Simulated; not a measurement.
# Bi$_{2}$Se$_{3}$: structures and their energies

8 relaxations of Bi2Se3 ended in 6 distinct structures. Method: PBE-D3(BJ) (plane waves to 420 eV, PAW, scalar-relativistic).

| # | space group | Pearson | type | E − E(lowest) (eV/atom) | V (Å³/atom) | gap (eV, no SOC) | runs ending here |
|---|---|---|---|---|---|---|---|
| 1 | R-3m | hR5 | – | 0.000 | 28.21 | 0.16 | 3 |
| 2 | P6₃mc | hP10 | – | 0.004 | 28.55 | 0.28 | 1 |
| 3 | P-3m1 | hP5 | – | 0.011 | 29.02 | 0.35 | 1 |
| 4 | P-3m1 | hP10 | – | 0.016 | 29.60 | 0.41 | 1 |
| 5 | R-3m | hR5 | – | 0.033 | 30.94 | 0.61 | 1 |
| 6 | P6₃/mmc | hP10 | – | 0.034 | 31.05 | 0.59 | 1 |

R-3m, hR5 is the lowest among the structures calculated here.

Space group R-3m, hexagonal axes (No. 166); a = 4.1444 Å, b = 4.1444 Å, c = 28.4455 Å, α = 90.00°, β = 90.00°, γ = 120.00°

```
atom  site  symmetry       x       y       z
----  ----  --------  ------  ------  ------
Bi      6c        3m  0.0000  0.0000  0.4009
Se      3a       -3m  0.0000  0.0000  0.0000
Se      6c        3m  0.0000  0.0000  0.2105
```
(The calculation used a cell of 5 atoms; values per cell refer to that cell.)

Each run could gain symmetry but not lose that of its start, so entries can be saddle points. From databases, or of a type measured for this composition: R-3m, hR5 (row 1 only); the others, including the second R-3m, hR5 (row 5), are generated cells (placed on structure types, drawn at random, substituted or restacked) that were not matched to a known phase here. Energies are at zero temperature and pressure, without zero-point motion. No spin polarisation in the result. Spin-orbit coupling is missing; with elements this heavy it can move band edges by tenths of an eV or more. Gaps of cells over 8 atoms come from the SCF mesh and high-symmetry points alone.
